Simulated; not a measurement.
NaNbO$_{3}$ (cubic perovskite)

```yaml
crystal:
  lattice:
    - [3.94835, 0.00000, 0.00000]
    - [0.00000, 3.94835, 0.00000]
    - [0.00000, 0.00000, 3.94835]
  atoms:
    - { symbol: Na, position: [0.00000, 0.00000, 0.00000] }
    - { symbol: Nb, position: [0.50000, 0.50000, 0.50000] }
    - { symbol: O, position: [0.50000, 0.50000, 0.00000] }
    - { symbol: O, position: [0.00000, 0.50000, 0.50000] }
    - { symbol: O, position: [0.50000, 0.00000, 0.50000] }
```

In this cell atom 5 (O, nearest neighbour Nb at 1.974 Å; its periodic images, 3.9 Å or more away, move with it) is moved by s along Cartesian [110], unit vector (0.707, 0.707, 0.000); all other atoms and the cell stay fixed.

The numbers are results of r2SCAN (plane waves to 500 eV, PAW, scalar-relativistic), not measurements. k mesh 7×7×7 (Γ-centred), Fermi-Dirac smearing 0.05 eV. Energies are smeared free energies. Left out: 2 of 11 points, with atoms too close for the PAW data. NaNbO3 is run without spin polarisation. NaNbO3 was relaxed with its symmetry unable to fall. This is a high-temperature form of NaNbO3. ΔE is measured from the undisplaced structure.

| s (Å) | ΔE (meV/cell) |
|---|---|
| -0.312 | 422 |
| -0.234 | 221 |
| -0.156 | 93 |
| -0.078 | 22 |
| 0.000 | 0 |
| 0.078 | 22 |
| 0.156 | 93 |
| 0.234 | 221 |
| 0.312 | 422 |

Task: What force constant k = d²E/ds² at s = 0 does the table give?

Result: 7.2 eV/Å². It is the second difference of the nearest points, corrected with the next pair.

Task: With k = 7.21 eV/Å² from the forces, is the well harmonic out to s = 0.312 Å?

Result: ½ks² = 351 meV/cell against the computed 422 meV/cell, so the well is stiffer than harmonic there.

(For displaced atoms, the force is minus the slope of the energy, and its curvature is a force constant, which sets phonon frequencies.)
